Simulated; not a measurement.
According to PBEsol (plane waves, PAW), OsC in the zinc blende structure (F-43m) relaxes to a = 4.566 Å. Os has 4 nearest neighbours from 1.98 Å (tetrahedral); C has 4 nearest neighbours from 1.98 Å (tetrahedral). Against the elements it lies at 0.74 eV/atom, with no fitted shifts.

It is gapped at this level: 0.08 eV (indirect). The valence maximum lies at X and the conduction minimum on the L–W line, 20 % of the way from L (24 equivalent valleys). HSE06 on the same cell gives 0.66 eV. Gap from PBEsol with spin–orbit coupling: none (metallic). The hole mass is 0.54, 0.54, 1.9 mₑ (principal values).

The bulk modulus is 310 GPa. The relaxed-ion elastic constants in GPa are C11 = 343, C12 = 294, C44 = -30.1. The phonon dispersion is stable (no imaginary branch). Without the LO–TO term the highest mode at Γ lies at 561 cm⁻¹.

The start of the workflow was typed in or built on a structure type; neither database checked (COD, Materials Project) lists it. Its standing as an ambient phase is unchecked. Symmetry was held in the PBEsol relaxation. At this level the phase is mechanically unstable. The run is not spin-polarised. Its formation energy is positive at this level, so the cell may be metastable or incomplete. The references are the lowest solids computed at this level, not always the standard phases. Scalar-relativistic: spin–orbit coupling is off unless named, which matters more the heavier the elements.

Potentials: the earlier of the program's two PAW sets. The files were generated under PBE; for other functionals the program regenerates the frozen cores, and for LDA and PBEsol the local potential too.
